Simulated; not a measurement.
NaCuO2 (space group C2/m)

```
NaCuO2
1.0
    3.19414    -1.36463     0.00000
    3.19414     1.36463     0.00000
   -3.10738     0.00000     5.22237
Na Cu O
1 1 2
Direct
  0.00000   0.00000   0.50000
  0.00000   0.00000   0.00000
  0.56812   0.56812   0.22702
  0.43188   0.43188   0.77298
```

The slice is a (100) plane (indices of the conventional cell) through the point (0.000, 0.000, 0.500) (fractional), spanned by u = [1 -1 0] and v = [001] in vectors of this cell: u (2.73 Å) and v (6.08 Å, at 90° to u). It covers one period; positions are fractions (u, v).

Computed with r2SCAN (plane waves to 500 eV, PAW, scalar-relativistic). k mesh 13×13×7. These are valence fields of a PAW run, semicore shells included where kept as valence: close to a nucleus they are smooth pseudo fields. NaCuO2 is run without spin polarisation and with no Hubbard U. NaCuO2 was relaxed with its symmetry unable to fall.

Three fields on this plane, each scaled to ten steps between its own extremes (0 low, 9 high; the total valence density on a logarithmic scale, the potential cut 8 eV below its top; x marks points blanked near nuclei; v = 0 in the bottom row):

Map A
```
|xxxx5775xxx|
|xxx368863xx|
|xx36899863x|
|66799999976|
|89998xx8999|
|9997xxxx799|
|888xxxxxx88|
|234xxxxxx43|
|xx02xxxx20x|
|xxx03xx30xx|
|xxxx2552xxx|
|xxxx0660xxx|
|xxxx2552xxx|
|xxx03xx30xx|
|xx02xxxx20x|
|234xxxxxx43|
|888xxxxxx88|
|9997xxxx799|
|89998xx8999|
|66799999976|
|xx36899863x|
|xxx368863xx|
|xxxx5775xxx|
|xxxx4664xxx|
```

Map B
```
|xxxx2002xxx|
|xxx521125xx|
|xx53344335x|
|33356776533|
|22479xx9742|
|3469xxxx964|
|457xxxxxx75|
|668xxxxxx86|
|xx99xxxx99x|
|xxx99xx99xx|
|xxxx8778xxx|
|xxxx7667xxx|
|xxxx8778xxx|
|xxx99xx99xx|
|xx99xxxx99x|
|668xxxxxx86|
|457xxxxxx75|
|3469xxxx964|
|22479xx9742|
|33356776533|
|xx53344335x|
|xxx521125xx|
|xxxx2002xxx|
|xxxx3003xxx|
```

Map C
```
|xxxx0000xxx|
|xxx000000xx|
|xx00155100x|
|00027997200|
|00379xx9730|
|0159xxxx951|
|016xxxxxx61|
|114xxxxxx41|
|xx27xxxx72x|
|xxx26xx62xx|
|xxxx1331xxx|
|xxxx1111xxx|
|xxxx1331xxx|
|xxx26xx62xx|
|xx27xxxx72x|
|114xxxxxx41|
|016xxxxxx61|
|0159xxxx951|
|00379xx9730|
|00027997200|
|xx00155100x|
|xxx000000xx|
|xxxx0000xxx|
|xxxx0000xxx|
```

Q: Assign the maps to these fields: electron localisation function (ELF); valence electron density; electrostatic potential energy of an electron, from the cell's mean.

A: A is the electrostatic potential energy of an electron, from the cell's mean; B is the valence electron density; C is the electron localisation function (ELF).
